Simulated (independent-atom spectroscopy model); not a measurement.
Model calculation of the refractive index n = 1 − δ + i β from Henke atomic scattering factors, independent atoms; the tables cover 30 eV to 30 keV.

The intended calculation: LiMn₃O₆, density 4.35 g/cm³, photon energy 17479.3 eV.

Q: This was typed. What does the program do?

```yaml
formula: LiMn3O6
density: -4.35   # g/cm3
photon_energy: 17479.3   # eV
```

A: It refuses the input: density must be positive. The density has a minus sign. The sound input gives δ = 2.806e-06 and β = 4.914e-08.
